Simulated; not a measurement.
## Relaxing NbAu₂

The calculation used an electronic-structure code, DFT PBEsol, scalar-relativistic, plane waves, PAW. (420 eV cutoff, 12×12×16 k-mesh, Gaussian smearing of 0.10 eV, no spin polarisation)

What was changed: relaxed at 90 GPa.

Spin–orbit coupling is left out, which can shift energies with elements as heavy as these.

Other phases may be more stable at this pressure.

Command:

```bash
dft run input.yaml --threads 1 --pin off --max-ram 2560MiB --backend cpu --events-out ev --progress --plain --runs-dir out
```

Input:

```yaml
crystal:
  lattice:
    - [4.2644138135, 0.0, 0.0]
    - [-2.1322069067, 3.6930906947, 0.0]
    - [0.0, 0.0, 2.5183248876]
  atoms:
    - { symbol: Nb, position: [0.0, 0.0, 0.0] }
    - { symbol: Au, position: [0.3333333333, 0.6666666667, 0.5] }
    - { symbol: Au, position: [0.6666666667, 0.3333333333, 0.5] }
basis:
  ecutwfc: 420
kpoints:
  mp_grid: { grid: [12, 12, 16] }
hamiltonian:
  xc: pbesol
scf:
  occupations: { method: gaussian, width: 0.1 }
output:
  forces: true
  stress: true
  eigenvalues: true
relax:
  adjacent_minimum: "off"
  f_tol: 0.008
  max_steps: 50
  cell: { stress_tol: 0.08, p_target: 90.0 }
```

F is the free energy. Steps run on the plane waves of an earlier cell, but the last one, and at times one on the way, on a freshly chosen basis, so a repeated geometry can differ a little in energy. The relaxation lowers the enthalpy F + PV at the target pressure, so F itself can rise.

Steps:

```json
{"step": "1", "F − F(1) (eV)": "0.0000", "largest force component (eV/Å)": "0.000", "V (Å³/atom)": "13.220", "P (GPa)": "91.34"}
{"step": "2", "F − F(1) (eV)": "-0.1625", "largest force component (eV/Å)": "0.000", "V (Å³/atom)": "13.318", "P (GPa)": "86.96"}
{"step": "3", "F − F(1) (eV)": "-0.0503", "largest force component (eV/Å)": "0.000", "V (Å³/atom)": "13.250", "P (GPa)": "89.99"}
{"step": "4", "F − F(1) (eV)": "-0.0504", "largest force component (eV/Å)": "0.000", "V (Å³/atom)": "13.250", "P (GPa)": "89.99"}
```

Relaxed structure:

```yaml
crystal:
  lattice:
    - [4.26755, 0.00000, 0.00000]
    - [-2.13378, 3.69581, 0.00000]
    - [0.00000, 0.00000, 2.52026]
  atoms:
    - { symbol: Nb, position: [0.00000, 0.00000, 0.00000] }
    - { symbol: Au, position: [0.33333, 0.66667, 0.50000] }
    - { symbol: Au, position: [0.66667, 0.33333, 0.50000] }
```

Symmetry: P6/mmm, No. 191, hexagonal system. The conventional cell has a = 4.268 Å, b = 4.268 Å, c = 2.520 Å, α = 90.00°, β = 90.00°, γ = 120.00°. Nb (site symmetry 6/mmm) is surrounded by 2 Nb at 2.52 Å and 12 Au at 2.77 Å. Au (site symmetry -6m2) has 5 Au at 2.46 to 2.52 Å and 6 Nb at 2.77 Å as nearest neighbours.

The run converged. Time: 40 s on 1 thread of Intel(R) Xeon(R) Platinum 8259CL CPU @ 2.50GHz (Skylake/Cascade Lake), with other jobs on the host, peak memory 0.53 GiB.